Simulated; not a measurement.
GeTe:
Space group Fm-3m (No. 225); a = b = c = 6.0154 Å, α = β = γ = 90.00°

| atom | site | symmetry | x | y | z |
|---|---|---|---|---|---|
| Ge | 4a | m-3m | 0.0000 | 0.0000 | 0.0000 |
| Te | 4b | m-3m | 0.5000 | 0.5000 | 0.5000 |
(The calculation used a cell of 2 atoms; values per cell refer to that cell.)

This is the PBE-relaxed structure.

### Question
All from the unnamed program at the PBE level (PAW), unless another level is named. Give the hole effective mass.

### Answer
0.023, 0.023, 0.36 mₑ (principal values).

### Question
What about the band gap?

### Answer
0.38 eV (direct).

### Question
Next, the formation energy from the elements (no fitted shifts)?

### Answer
-0.072 eV/atom.

### Question
What about the weight of the valence-edge state by species (Voronoi cells)?

### Answer
Te 59 %, Ge 41 %.

### Question
Next, the weight of the conduction-edge state by species (Voronoi cells)?

### Answer
Ge 80 %, Te 20 %.

This is a known high-temperature phase of the composition, computed here at zero pressure and temperature. Symmetry was held in the PBE relaxation. At this level the phase is dynamically unstable (imaginary phonons). The references are the lowest solids computed at this level, not always the standard phases. Scalar-relativistic: spin–orbit coupling is off unless named, which matters more the heavier the elements.

Potentials: the later of the program's two PAW sets.
